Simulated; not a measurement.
**Sn2TeAs2 and its competing phases**

Level of theory: DFT PBE, scalar-relativistic, plane waves, PAW. Settings: cutoff 420 eV, Γ-centred meshes spaced at most about 0.3 Å⁻¹, and about 0.25 Å⁻¹ or finer for metals (2π included), Gaussian smearing. No spin polarisation.

Formation energies are uncorrected and refer to the elements' standard structures at the same level. The references include grey tin.

All energies are static (0 K, no zero-point motion). Spin–orbit coupling, which can matter for Te, is left out. In Sn4As3 R-3m an odd number of electrons in the primitive cell allows no gap without spin; a larger cell or a magnetic state could open one. The reference forms of As and Te are held partly by dispersion forces, which this level lacks.

The competitors are the elements and 10 reference phases of this chemical system (from databases or known types, among them Sn3As, Sn3As4, Sn3Te, Sn4As3, SnAs, SnTe, SnTe3, Te3As2), relaxed at the same level; other known phases may be missing.

The candidate was reached from: SrAl2Si2 type (P-3m1).

```
Sn Te As
1.0
     4.07640    0.00000    0.00000
    -2.03820    3.53026    0.00000
     0.00000    0.00000    9.38854
Sn Te As
2 1 2
Cartesian
  2.0382 1.1768 7.2796
  0.0000 2.3535 2.1089
  0.0000 0.0000 0.0000
  2.0382 1.1768 3.8493
  0.0000 2.3535 5.5393
```

The lowest competing mixture at this composition:

```
 phase      space group             source  share of atoms  ΔE_f (eV/atom)
    As                -            element          0.2500         -0.0010
Sn4As3   R-3m (No. 166)                COD          0.3500          -0.074
  SnTe  Fm-3m (No. 225)  Materials Project          0.4000          -0.288
```

The lowest database cell of As (-0.0010) lies slightly below the reference, hence the non-zero entry.

Question: What are the hull's energy here, the candidate's formation energy and its margin?

Answer: The hull lies at -0.141 eV/atom, the weighted sum of the last column. The candidate has 0.046 eV/atom, which is 187 meV/atom above it (188 meV/atom from unrounded values). The candidate matches no cell in the subsets of the Crystallography Open Database and the Materials Project at hand. It is metastable at best. Whether it is a true minimum wasn't tested by phonons.
